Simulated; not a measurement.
GaPt3N:
```xyz
5
Lattice="4.2030 0.0000 0.0000 0.0000 4.2030 0.0000 0.0000 0.0000 4.2030" Properties=species:S:1:pos:R:3 pbc="T T T"
Ga     0.0000     0.0000     0.0000
Pt     0.0000     2.1015     2.1015
Pt     2.1015     0.0000     2.1015
Pt     2.1015     2.1015     0.0000
N      2.1015     2.1015     2.1015
```

Relaxed with PBE. Special points in fractions of this cell's reciprocal vectors: Γ (0.000, 0.000, 0.000); X (0.000, 0.500, 0.000); M (0.500, 0.500, 0.000); R (0.500, 0.500, 0.500).

Problem. List the band energies nearest the Fermi level at these points for PBE with spin–orbit coupling (plane waves, PAW).

Solution. In eV from the Fermi level; about four levels below and three above (degenerate sets whole), none deeper than 8.9 eV; points with the same levels are listed once.

```tsv
k	below	above
Γ	-0.49 -0.49 -0.49 -0.49	0.65 0.65 1.03 1.03 1.03 1.03
X	-0.92 -0.92 -0.88 -0.88	0.45 0.45 1.06 1.06
M	-0.65 -0.65 -0.53 -0.53	0.11 0.11 0.80 0.80
R	-0.85 -0.85 -0.85 -0.85	0.49 0.49 0.95 0.95 0.95 0.95
```

Space group Pm-3m (anti-perovskite). The start of the workflow was typed in or built on a structure type; neither database checked (COD, Materials Project) lists it. Its standing as an ambient phase is unchecked. The PBE relaxation kept the symmetry of its start; its stability against distortions is not shown here. The run is not spin-polarised. The volume moved by 24 % from the start of the relaxation. Its formation energy is positive at this level, so the cell may be metastable or incomplete.

Potentials: the earlier of the program's two PAW sets.
